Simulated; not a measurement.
Consider the following.

ZrS2:
Space group P-3m1 (No. 164); a = b = 3.6350 Å, c = 5.7196 Å, α = β = 90.00°, γ = 120.00°

```csv
atom,site,symmetry,x,y,z
Zr,1a,-3m.,0.0000,0.0000,0.0000
S,2d,3m.,0.3333,0.6667,0.2553
```

This is the PBE+D3(BJ)-relaxed structure.

Q: All from plane-wave PAW PBE+D3(BJ), unless another level is named. Predict the electron effective mass with spin–orbit coupling.

A: 0.29, 0.72, 2.5 mₑ (principal values).

Q: Predict the gap with spin–orbit coupling.

A: 0.65 eV.

Q: Predict the HSE06 gap on the PBE+D3(BJ) cell.

A: 1.42 eV.

Q: Give the formation energy from the elements (no fitted shifts).

A: -1.59 eV/atom.

Q: What about the weight of the conduction-edge state by species (Voronoi cells)?

A: Zr 62 %, S 38 %.

Q: Next, the weight of the valence-edge state by species (Voronoi cells)?

A: S 95 %, Zr 5 %.

The cell was relaxed with PBE+D3(BJ) under the symmetry of its start. No spin polarisation was allowed. The references are the lowest solids computed at this level, not always the standard phases. Spin–orbit coupling is left out wherever it is not named.

Potentials: the later of the program's two PAW sets.
